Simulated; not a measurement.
Relaxed-ion elastic tensor of HgO in space group Pnma (No. 62; Hg on 4c, O on 4c) in GPa (Voigt order), DFT-LDA with PAW potentials; density 11.67 g/cm³, 15.41 Å³ per atom.

|  | 1 | 2 | 3 | 4 | 5 | 6 |
|---|---|---|---|---|---|---|
| 1 | 138 | 40.8 | 56.8 | 0.0 | 0.0 | 0.0 |
| 2 | 40.8 | 64.4 | 31.4 | 0.0 | 0.0 | 0.0 |
| 3 | 56.8 | 31.4 | 71.6 | 0.0 | 0.0 | 0.0 |
| 4 | 0.0 | 0.0 | 0.0 | 9.3 | 0.0 | 0.0 |
| 5 | 0.0 | 0.0 | 0.0 | 0.0 | 8.6 | 0.0 |
| 6 | 0.0 | 0.0 | 0.0 | 0.0 | 0.0 | 12.4 |

Q: Is the crystal mechanically stable?

A: Yes: the smallest eigenvalue of C is 8.6 GPa.

Q: Work out the Voigt, Reuss and Hill averages.

A: K_V = 59.1, K_R = 49.5, K_H = 54.3; G_V = 15.7, G_R = 12.5, G_H = 14.1 GPa.

Q: Give Young's modulus, Poisson's ratio, Pugh's ratio and the universal anisotropy index.

A: E = 9KG/(3K + G) = 39.0 GPa; ν = 0.38; K/G = 3.85 (ductile by the Pugh limit of 1.75); A_U = 5G_V/G_R + K_V/K_R − 6 = 1.50.

Q: Estimate the sound speeds and the Debye temperature.

A: v_l = √((K + 4G/3)/ρ) = 2500 m/s, v_t = √(G/ρ) = 1100 m/s, mean 1240 m/s; Θ = (h/k)(3n/4πV)^(1/3) v_m = 149 K.

Q: How much does each axis shrink under pressure?

A: Linear compressibilities β_i = Σ_j S_ij (j = 1 to 3): x 0.35, y 11, z 8.9 per TPa.

The first step of the workflow began from a Materials Project structure, measured or hypothetical; the Crystallography Open Database files this formula in space group No. 62, but the cells were not matched. Its standing as an ambient phase is unchecked. The cell was relaxed with LDA under the symmetry of its start; whether a distortion lowers the energy is not shown. A crystal of weakly bound chains computed without a dispersion correction: the cell and the soft elastic constants depend strongly on that. Spin–orbit coupling is left out wherever it is not named.

Potentials: the later of the program's two PAW sets.
